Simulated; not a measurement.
One crystal and one scan (scan of one atom of the cell) at two levels, PBE (plane waves to 420 eV, PAW, scalar-relativistic) and PBEsol (plane waves to 420 eV, PAW, scalar-relativistic), each from its own relaxed cell and on its own mesh. The cell shown is that of PBE.

Starting cell, TiPbO₃ (cubic perovskite):

```xyz
5
Lattice="3.9665 0.0000 0.0000 0.0000 3.9665 0.0000 0.0000 0.0000 3.9665" Properties=species:S:1:pos:R:3 pbc="T T T"
Pb     0.0000     0.0000     0.0000
Ti     1.9833     1.9833     1.9833
O      0.0000     1.9833     1.9833
O      1.9833     1.9833     0.0000
O      1.9833     0.0000     1.9833
```

In this cell atom 5 (O, nearest neighbour Ti at 1.983 Å; its periodic images, 4.0 Å or more away, move with it) is moved by s along Cartesian [111], unit vector (0.577, 0.577, 0.577); all other atoms and the cell stay fixed.

The energy includes the smearing's −TS. Spin-orbit coupling is left out, though Pb is heavy. The PAW data are the program's earlier set. This is a high-temperature form of TiPbO3. TiPbO3 is run without spin polarisation. TiPbO3 was relaxed with its symmetry unable to fall. Percentages come from the unrounded values. Both scans cover s from -0.200 to 0.200 Å.

Results of PBE:

- Lattice constant a (Å): 3.967
- Band gap of the relaxed cell, no spin-orbit coupling (eV): 1.66
- Energy at s = 0.200 Å (meV/cell): 96.7
- Force along the line at s = -0.200 Å (eV/Å): 1.003
- Force constant k = d²E/ds² at s = 0 (finite differences) (eV/Å²): 4.64
- Symmetry of the curve: even: the same for both signs
- Shape of the curve: a single well with its minimum at or next to zero displacement

Task: Estimate the PBEsol values.

Result: 
```csv
quantity,PBEsol,PBE − PBEsol
Lattice constant a (Å),3.920,+0.047 (+1.2 %)
"Band gap of the relaxed cell, no spin-orbit coupling (eV)",1.58,+0.08 (+5 %)
Energy at s = 0.200 Å (meV/cell),108.8,-12.1 (-11 %)
Force along the line at s = -0.200 Å (eV/Å),1.125,-0.122 (-11 %)
Force constant k = d²E/ds² at s = 0 (finite differences) (eV/Å²),5.25,-0.61 (-12 %)
```

PBE gives the higher value for: lattice constant a; band gap of the relaxed cell, no spin-orbit coupling. PBE gives the lower value for: energy at s = 0.200 Å; force along the line at s = -0.200 Å; force constant k = d²E/ds² at s = 0. Both give the same symmetry of the curve: even: the same for both signs. Neither level is exact: the differences show how much the result hangs on the functional.

(For displaced atoms, the force is minus the slope of the energy, and its curvature is a force constant, which sets phonon frequencies.)
